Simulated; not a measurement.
**Property card for WN**

WN:
```
WN
1.0
    2.84760     0.00000     0.00000
   -1.42380     2.46609     0.00000
    0.00000     0.00000     5.81021
W N
2 2
Direct
  0.00000   0.00000   0.00000
  0.00000   0.00000   0.50000
  0.33333   0.66667   0.25000
  0.66667   0.33333   0.75000
```

Space group P6_3/mmc (No. 194), NiAs type; conventional cell a = b = 2.848 Å, c = 5.810 Å, α = β = 90.00°, γ = 120.00°.

Method: PBE in a plane-wave PAW code. Structure relaxed to zero pressure with the same functional. Other levels are named where they apply.

**Cell and energy**

```json
{
 "volume_per_atom": "10.20 Å³",
 "density": "16.10 g/cm³",
 "Formation energy from the elements (no fitted shifts)": "-0.17 eV/atom"
}
```

**Electronic structure**

```json
{
  "electronic_character": "metallic (no gap)",
  "Density of states at the Fermi level": "0.40 states/eV per atom (mean over ±0.08 eV)",
  "Gap with spin–orbit coupling": "none (metallic)"
}
```

**Magnetism**

```json
{
  "magnetic_order": "non-magnetic (starting moments vanished)"
}
```

**Mechanics**

```json
{
 "Bulk modulus (Birch–Murnaghan fit)": "378 GPa",
 "Pressure derivative B′": "4.5"
}
```

The start of the workflow was typed in or built on a structure type; neither database checked (COD, Materials Project) lists it. COD files the formula under space group No. 187, 225, so this cell is another polymorph or a model. Whether it is the stable phase at ambient conditions was not checked. Symmetry was held in the PBE relaxation; its stability against distortions is not shown here. The workflow began spin-polarised and lost its moments. The references are the lowest solids computed at this level, not always the standard phases (solids in place of the gases). Scalar-relativistic: spin–orbit coupling is off unless named, which matters more the heavier the elements.

Potentials: the later of the program's two PAW sets.
